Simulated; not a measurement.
RaSe, relaxed from a wurtzite start to space group P6_3/mmc (read at 0.02 Å)

Level of theory: DFT, PBE, scalar-relativistic, no spin polarisation; plane waves to 600 eV with PAW datasets, 6×6×4 k-mesh, Gaussian smearing of 0.05 eV. The datasets are the program's generated set soft_2.

```
Ra Se
1.0
     5.76190    0.00000    0.00000
    -2.88095    4.98995    0.00000
     0.00000    0.00000    6.79876
Ra Se
2 2
Direct
  0.66667 0.33333 0.06264
  0.33333 0.66667 0.56264
  0.66667 0.33333 0.56256
  0.33333 0.66667 0.06256
```

This is a trial structure: the heavier alkaline earths' oxides and chalcogenides take the rock-salt structure.

The cell above was scaled in volume, and shape and atoms were relaxed at each volume within its symmetry. Energies are counted from the cell above.

The cell is relaxed to zero pressure at this level.

| V (Å³/atom) | ΔE (meV/atom) | P (GPa) | gap on the mesh (eV) |
| --- | --- | --- | --- |
| 46.18 | 12.9 | 1.6 | 2.16 |
| 46.91 | 6.6 | 1.1 | 2.13 |
| 47.89 | 1.6 | 0.5 | 2.10 |
| 48.87 | 0.0 | 0.0 | 2.06 |
| 49.85 | 1.5 | -0.5 | 2.03 |
| 50.82 | 5.9 | -0.9 | 1.99 |
| 52.29 | 17.0 | -1.5 | 1.94 |
| 53.76 | 32.8 | -2.0 | 1.89 |

**Question.** What do the points give for the equilibrium volume, the bulk modulus and its pressure derivative (third-order Birch–Murnaghan)?

**Answer.** V0 = 48.86 Å³/atom, B0 = 26 GPa, B0′ = 4.5.

B0·V0 = 25.5 GPa × 48.86 Å³ = 7.79 eV/atom sets the scale: near the minimum ΔE ≈ ½ B0 V0 x², with x = V/V0 − 1, and a pressure of 0.26 GPa squeezes the volume by about 1 %. At the ends of the curve: x = −5.5 % predicts 11.7 meV/atom and the run gives 12.9; x = +10.0 % predicts 39.1 meV/atom and the run gives 32.8. The curve is steeper than the parabola on the compressed side and flatter on the expanded side: the bulk modulus rises with pressure.

Semilocal functionals underestimate band gaps, commonly by a third or more. Spin–orbit coupling, which matters for such heavy elements, is left out.

Wall time of the runs with 4 atoms in the input, where recorded: PBE fixed-volume relaxation (7 runs), 31 to 58 s each; PBE single point, 2.5 min. They ran on 2 threads of Arm Neoverse V2. Launch command: `dft run input.yaml --threads 2 --pin off --max-ram 3072MiB --backend cpu --events-out ev --progress --plain --runs-dir out`. Each time covers all that its run computed. The hosts were shared, and the program was a development build.
